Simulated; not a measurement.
SrF$_{2}$ (fluorite, Fm-3m) at seven volumes, the unnamed program at the HSE06 level (PAW), scaled uniformly. One row is withheld.

| V (Å³/atom) | P (GPa) | gap on the k-mesh (eV) |
|---|---|---|
| 14.877 | 8.17 | 9.54 |
| 15.368 | ? | ? |
| 15.858 | 2.29 | 9.14 |
| 16.349 | 0.01 | 8.96 |
| 16.839 | -1.91 | 8.79 |
| 17.330 | -3.53 | 8.63 |
| 17.820 | -4.91 | 8.47 |

Fit the shown pressures and predict the withheld one.

P = (3/2)B₀(x^(7/2) − x^(5/2))[1 + (3/4)(B′ − 4)(x − 1)] with x = (V₀/V)^(2/3). Least squares on the six rows gives V₀ = 16.352 Å³/atom, B₀ = 69.5 GPa, B′ = 4.59. At V = 15.368, x = 1.0422 and P = 4.98 GPa. The run itself gave 4.98 GPa.

Do the same for the gap.

A parabola in y = ln(V/V₀) gives E_g = 8.96 + (-5.9)y + (3)y² eV; at y = -0.0621 the fit, before its coefficients are rounded, gives 9.33 eV. The run gave 9.33 eV.

The cell was relaxed with HSE06 under the symmetry of its start. Scalar-relativistic: spin–orbit coupling is off unless named, which matters more the heavier the elements.

Potentials: the later of the program's two PAW sets.
